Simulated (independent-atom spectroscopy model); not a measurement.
Simulated: specular X-ray reflectivity by Parratt recursion with Névot-Croce roughness and Henke factors; no beam divergence or background; θ is the grazing angle of incidence, not 2θ. Photon energy 8047.8 eV (λ = 1.5406 Å).

Question: A film of Ni lies on Si (density 2.33 g/cm³, roughness 0.57 nm). What thickness, density and surface roughness give this curve?

```csv
θ (°),log₁₀ R
0.09,0.00
0.13,-0.01
0.17,-0.01
0.21,-0.01
0.25,-0.02
0.29,-0.02
0.33,-0.03
0.37,-0.05
0.41,-0.29
0.45,-0.81
0.49,-0.92
0.53,-2.23
0.57,-1.28
0.61,-1.52
0.65,-2.83
0.69,-1.92
0.73,-1.82
0.77,-2.41
0.81,-3.02
0.85,-2.27
0.89,-2.32
0.93,-3.05
0.97,-3.25
1.01,-2.65
1.05,-2.73
1.09,-3.46
1.13,-3.64
1.17,-3.03
1.21,-3.08
1.25,-3.73
1.29,-4.10
1.33,-3.40
1.37,-3.40
1.41,-3.94
1.45,-4.63
1.49,-3.79
1.53,-3.70
1.57,-4.13
1.61,-5.13
1.65,-4.21
1.69,-4.02
1.73,-4.32
1.77,-5.37
1.81,-4.66
1.85,-4.35
1.89,-4.54
1.93,-5.39
1.97,-5.18
2.01,-4.70
2.05,-4.78
```

Answer: The curve was made with thickness 25.5 nm, density 8.74 g/cm³ and roughness 0.55 nm. In a fit the fringe spacing fixes the thickness, the fringe contrast, and the critical angle where the film's is the higher one, the density, and the decay at high angle the roughness. Three successive clear minima on this grid, from 1.61° to 1.93°, give λ/(2Δsin θ) ≈ 28 nm without a refraction correction.
